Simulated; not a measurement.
K3Zn: what symmetry allows forces and stress to be

```xyz
4
Lattice="-2.9212 2.9212 5.0510 3.4164 -3.4164 5.5637 2.6216 3.1167 -5.3074" Properties=species:S:1:pos:R:3 pbc="T T T"
K     0.1285    2.9524    2.5670
K     3.0855   -0.4282    2.8234
K     0.2650   -0.2650    5.2470
Zn   -0.1147    0.1147   -0.0226
```

Method: DFT PBE, scalar-relativistic, plane waves, PAW.

Cutoff 420 eV; k points 10×10×10 on the computed 4-atom cell (Γ-centred); Gaussian smearing, width 0.10 eV; no spin polarisation.

This distorted cell has space group Cm, with 2 operations.

Question: Without a calculation: in which directions can each atom feel a force?

Answer: A force must be left unchanged by every operation that keeps its atom in place, so it lies in the space that those operations leave fixed. Atoms that the group maps onto each other feel forces of one size.
```json
{"atom": "K1", "site symmetry": "1", "operations at the site": "1", "equivalent to atom": "1", "allowed force (Cartesian)": "any direction"}
{"atom": "K2", "site symmetry": "1", "operations at the site": "1", "equivalent to atom": "1", "allowed force (Cartesian)": "any direction"}
{"atom": "K3", "site symmetry": "m", "operations at the site": "2", "equivalent to atom": "3", "allowed force (Cartesian)": "in the plane normal to (0.71, 0.71, 0.00)"}
{"atom": "Zn4", "site symmetry": "m", "operations at the site": "2", "equivalent to atom": "4", "allowed force (Cartesian)": "in the plane normal to (0.71, 0.71, 0.00)"}
```

That leaves 7 independent force components of 12, tied by 2 conditions that the forces sum to zero, so 5 remain. A relaxation in this cell that keeps the symmetry moves the atoms in these directions alone.

Question: And the stress tensor?

Answer: It must be invariant under the point group, which leaves 4 independent components: xx = yy. Further linear relations between components hold in this frame.

Question: Do the computed values obey this?

Answer: Yes. Forces (eV/Å):
```
K1  -0.294 -0.276 -0.042
K2   0.276  0.294 -0.042
K3  -0.004  0.004  0.096
Zn4  0.022 -0.022 -0.012
```

Stress (GPa, compression positive, xx yy zz yz xz xy): 0.47 0.47 0.48 0.66 -0.66 0.30. The program imposes the same operations on density, forces and stress, so this confirms the analysis and is no independent test of the calculation.

Cost: the PBE single point behind this (4 atoms in its input) needed 95 s of wall time on one thread (processor not recorded). The program was a development build.
